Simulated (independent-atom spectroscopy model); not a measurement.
# X-ray reflectivity of NbN / CuO / V / Si

Model calculation of the specular X-ray reflectivity by Parratt recursion with Névot-Croce roughness and Henke factors; no beam divergence or background; θ is the grazing angle of incidence, not 2θ. Photon energy 8047.8 eV; layers from the top.

| layer | density (g/cm³) | thickness (nm) | roughness of its top (nm) |
| --- | --- | --- | --- |
| NbN | 8.08 | 12.9 | 0.81 |
| CuO | 5.43 | 52.3 | 0.8 |
| V | 5.2 | 2.94 | 0.25 |
| Si | 2.33 | substrate | 0.84 |

```tsv
θ (°)	log₁₀ R
0.06	-0.01
0.07	-0.01
0.08	-0.01
0.09	-0.01
0.1	-0.01
0.11	-0.01
0.12	-0.02
0.13	-0.02
0.14	-0.02
0.15	-0.02
0.16	-0.02
0.17	-0.02
0.18	-0.02
0.19	-0.03
0.2	-0.03
0.21	-0.03
0.22	-0.03
0.23	-0.03
0.24	-0.04
0.25	-0.04
0.26	-0.04
0.27	-0.05
0.28	-0.05
0.29	-0.05
0.3	-0.06
0.31	-0.07
0.32	-0.08
0.33	-0.10
0.34	-0.12
0.35	-0.16
0.36	-0.15
0.37	-0.19
0.38	-0.28
0.39	-0.29
0.4	-0.30
0.41	-0.40
0.42	-0.56
0.43	-0.63
0.44	-0.62
0.45	-0.73
```

The reflectivity stays below one half from 0.4° on. Away from its ends the grid shows no minima deeper than 0.02 in log₁₀ R, and log₁₀ R is -0.7 at 0.45°.
